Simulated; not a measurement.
EuNi$_{5}$ in space group P6/mmm (No. 191; Eu on 1a, Ni on 3g, Ni on 2c), plane-wave PAW PBE, all energies at zero smearing, with the estimated change up to a 700 eV cutoff added, with one set of potentials and settings (totals compare only within such a set). Cell of 6 atoms (1 Eu, 5 Ni): -37966.128 eV.

```tsv
element	reference phase	E (eV/atom)
Eu	Cmcm, 2 atoms in the cell, spin-polarised	-8766.4964
Ni	Fm-3m, 1 atoms in the cell, spin-polarised	-5839.7239
```

Formation energy per atom, worked out: (-37966.128 − 1×(-8766.4964) − 5×(-5839.7239))/6 = -0.169 eV/atom (-16 kJ per mol of atoms), at 0 K, without zero-point energy or fitted corrections.

The workflow started from a Materials Project entry (that database holds measured and hypothetical structures alike); the Crystallography Open Database files this formula in space group No. 191, but the cells were not matched. Its standing as an ambient phase is unchecked. The cell was relaxed with PBE under the symmetry of its start; whether a distortion lowers the energy is not shown. The final state is ferrimagnetic, with the Ni moments opposed to that of Eu, chosen from 4 collinear starts compared on coarse meshes (ties went to the first, and starts can fall back to one state), not a proven ground state. The 4f shell is in the valence, and the state reached may lie above the lowest one. No Hubbard U is applied. The references are the lowest solids computed at this level, not always the standard phases. Spin–orbit coupling is left out wherever it is not named.

Potentials: the later of the program's two PAW sets.
